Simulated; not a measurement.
Li₂Ga in space group Cmcm (No. 63; Li on 4c, Ga on 4c, Li on 4c), PBE (plane waves, PAW), all energies at zero smearing, with the estimated change up to a 700 eV cutoff added, with one set of potentials and settings (totals compare only within such a set). Cell of 6 atoms (4 Li, 2 Ga): -8386.615 eV.

```tsv
element	reference phase	E (eV/atom)
Li	Fm-3m, 1 atoms in the cell	-204.6902
Ga	Cmce, 4 atoms in the cell	-3783.0209
```

Formation energy per atom, worked out: (-8386.615 − 4×(-204.6902) − 2×(-3783.0209))/6 = -0.302 eV/atom (-29 kJ per mol of atoms), at 0 K, without zero-point energy or fitted corrections.

The workflow started from an entry of the Crystallography Open Database (COD). Its standing as an ambient phase is unchecked. Symmetry was held in the PBE relaxation; its stability against distortions is not shown here. The references are the lowest solids computed at this level, not always the standard phases.

Potentials: the later of the program's two PAW sets.
